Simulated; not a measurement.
# Lu2Ag2I3: a first pass over candidate cells

These are results of DFT PBE, scalar-relativistic, plane waves, PAW, not measurements. The screen uses 420 eV, coarse Γ-centred meshes (up to 0.6 Å⁻¹ on the start cell), Gaussian smearing of 0.2 eV, tolerances of 0.08 eV/Å and 0.8 GPa and 16 steps at most, with the symmetry of each start kept. No spin polarisation. Energies are free energies per atom, good to about 0.1 eV/atom between metallic cells, end volumes are rough, and groups of ends are read at 0.1 Å.

The candidates are structure types from databases with the species swapped and random cells on Wyckoff sites, with guessed sizes.

```csv
#,made from,sites,V start (Å³/atom)
1,random sites (P6mm),"Lu 2b; Ag 1a, 1a; I 3c",36.1
2,Gd2B3C2 cell (Cmmm),"Lu 4i; Ag 4j; I 4j, 2c",26.9
3,random sites (P6/mmm),Lu 2e; Ag 2d; I 3g,37.3
4,random sites (P4mm),"Lu 1a, 1a; Ag 2c; I 1b, 2c",37.6
5,random sites (P6/mmm),"Lu 1b, 1a; Ag 2c; I 3g",37.2
6,Tb2Al3Si2 cell (C2/m),"Lu 4i; Ag 4i; I 2a, 4i",33.1
7,random sites (P4/mmm),"Lu 1a, 1c; Ag 2f; I 2h, 1d",36.2
8,In2Co3S2 cell (R-3m),"Lu 3b, 3a; Ag 6c; I 9d",27.2
9,random sites (P-3m1),Lu 2c; Ag 2d; I 3f,34.9
10,random sites (P3m1),"Lu 1b, 1c; Ag 1b, 1a; I 3d",38.6
11,random sites (P6mm),"Lu 2b; Ag 1a, 1a; I 1a, 2b",37.7
12,random sites (P-6m2),"Lu 2i; Ag 1b, 1c; I 3k",35.7
13,random sites (P6/mmm),Lu 2c; Ag 2d; I 3g,37.4
14,random sites (P6/mmm),Lu 2e; Ag 2c; I 3g,38.3
15,random sites (R-3m),"Lu 6c; Ag 3b, 3a; I 9e",34.3
16,random sites (P-6m2),"Lu 1a, 1b; Ag 2h; I 3j",34.2
17,random sites (Fmmm),"Lu 8h; Ag 8c; I 8f, 4a",38.8
18,Sr2In3Rh2 cell (C2/m),"Lu 4i; Ag 4i; I 2b, 4i",33.3
19,random sites (P3m1),"Lu 1a, 1a; Ag 1b, 1b; I 1c, 1a, 1b",33.2
20,random sites (P3m1),"Lu 1a, 1c; Ag 1b, 1b; I 3d",31.9
21,random sites (R3m),"Lu 3a, 3a; Ag 3a, 3a; I 9b",36.4
22,random sites (P6/mmm),"Lu 2e; Ag 2c; I 2d, 1a",31.4
23,random sites (Immm),"Lu 4h; Ag 2d, 2b; I 2a, 4i",31.9
```

Question: What does the screen give?

Answer: The lowest end has space group C2/m (No. 12) and 31.1 Å³/atom; only candidate 6 reaches it. The lowest start before relaxing, candidate 6, is that one. 1 other end lies within 0.1 eV/atom of it, so the top isn't resolved yet.

```
 #  E start (eV/atom)  E end (eV/atom)  end group  V end (Å³/atom)       finished  same end as
 6               0.48             0.00       C2/m             31.1            yes            -
18               0.75             0.08       C2/m             30.5            yes            -
 4               0.76             0.15       P4mm             35.3  stopped early            -
19               1.21             0.18       P3m1             35.8  stopped early            -
23               2.30             0.36       Immm             45.6            yes            -
 2               5.19             0.42       Cmmm             32.2  stopped early            -
 8               1.16             0.47       R-3m             32.2            yes            -
11               0.92             0.50       P6mm             38.8            yes            -
 1               0.91             0.51       P6mm             32.0            yes            -
15               0.67             0.51       R-3m             35.5            yes            -
 7               4.07             0.54     P4/mmm             59.3            yes            -
10               1.35             0.56       P3m1             31.8            yes            -
21               2.74             0.58        R3m             46.0            yes            -
17               1.94             0.61       Fmmm             44.2            yes            -
12               1.07             0.70      P-6m2             49.6            yes            -
20              11.97             0.78       P3m1             47.8  stopped early            -
13               2.63             0.81     P6/mmm             69.2            yes            -
22               1.07             0.81     P6/mmm             33.7            yes            -
16               1.16             0.85      P-6m2             41.9            yes            -
14               1.22             0.94     P6/mmm             32.4            yes            -
 5               0.97             0.95     P6/mmm             36.7            yes            -
 9               1.84             0.95      P-3m1             32.0            yes           14
 3               8.11             1.03     P6/mmm             68.6            yes            -
```

Energies count from the lowest end; groups are read at 0.1 Å. Cells stopped early, at the step cap or the time limit, are upper bounds. Ends are matched loosely, so a merged end can be a slightly distorted copy, and ends listed apart can be strained forms of one structure.

No dispersion correction is applied, so the spacing and binding between layers, chains or molecules are poorly described (Immm), and this can change margins and order among such cells. Spin–orbit coupling, which can matter for I, is left out. A magnetic state wasn't ruled out in cells without spin, among them Immm. The runs shown took about 110 CPU minutes on Arm Neoverse V1, a shared host. Some structure types and database cells were kept out of the candidates from the start, so a known form may be missing.
